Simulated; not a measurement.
One crystal and one scan (frozen-phonon scan) at two levels, PBE (plane waves to 420 eV, PAW, scalar-relativistic) and PBEsol (plane waves to 420 eV, PAW, scalar-relativistic), each from its own relaxed cell and on its own mesh. The cell shown is that of PBE.

hypothetical NbAs (CsCl type)

```
NbAs
1.0
    6.43569     0.00000     0.00000
    3.21784     3.21784     0.00000
    0.00000     0.00000     3.21784
Nb As
2 2
Cartesian
  0.00000   0.00000   0.00000
  3.21784   0.00000   0.00000
  8.04461   1.60892   1.60892
  4.82677   1.60892   1.60892
```

A phonon eigenvector at M = (0.5, 0.5, 0.0) is frozen into this cell: atom i moves by Q times the vector below, so Q is the largest atomic displacement, in Å. The vector shown is PBE's. The PBEsol scan follows PBEsol's own eigenvector of this mode, in which Nb moves by 0.751 instead of 0.478 for the same motion of As. The cell is held. It is one choice among 2 degenerate patterns. (q is in reciprocal vectors of the primitive cell; the cell shown is doubled to hold the pattern.)

```json
[
 {"atom": "Nb1", "x": "-0.478", "y": "0.000", "z": "0.000"},
 {"atom": "Nb2", "x": "0.478", "y": "0.000", "z": "0.000"},
 {"atom": "As3", "x": "0.000", "y": "1.000", "z": "0.000"},
 {"atom": "As4", "x": "0.000", "y": "-1.000", "z": "0.000"}
]
```

NbAs is run without spin polarisation. NbAs was placed on the CsCl prototype; in this space group it isn't among the measured cells at hand, so it is a hypothetical phase, unless it forms under other conditions. NbAs was relaxed with its symmetry unable to fall. With partly filled bands, energies and forces of such displacements shift with the k mesh and the smearing. Percentages come from the unrounded values. Both scans cover Q from -0.280 to 0.280 Å.

```
quantity                                                                                    PBE  PBEsol     PBE − PBEsol
----------------------------------------------------------------------------------------  -----  ------  ---------------
Lattice constant a (Å)                                                                    3.218   3.180  +0.038 (+1.2 %)
Harmonic wavenumber from the curvature (finite differences) (cm⁻¹ (negative: imaginary))    164     180       -16 (-9 %)
```

PBE gives the higher value for: lattice constant a. PBE gives the lower value for: harmonic wavenumber from the curvature. Both give the same space group of the distorted cell: Cmmm (No. 65), lowered from Pm-3m. Neither level is exact: the differences show how much the result hangs on the functional.

ΔE (meV/cell), each from the undisplaced structure of its own level and along its own eigenvector. At equal Q the Nb atoms are displaced further in the PBEsol scan, so the gap between the columns isn't the functional's effect on one and the same distortion:

```csv
Q (Å),PBE,PBEsol
-0.280,996,1636
-0.233,647,1052
-0.187,389,628
-0.140,207,331
-0.093,87,139
-0.047,21,33
0.000,0,0
0.047,21,33
0.093,87,139
0.140,207,331
0.187,389,628
0.233,647,1052
0.280,996,1636
```

(A displaced cell: forces are minus the slopes of the energy, force constants its curvatures, and phonons follow from these.)
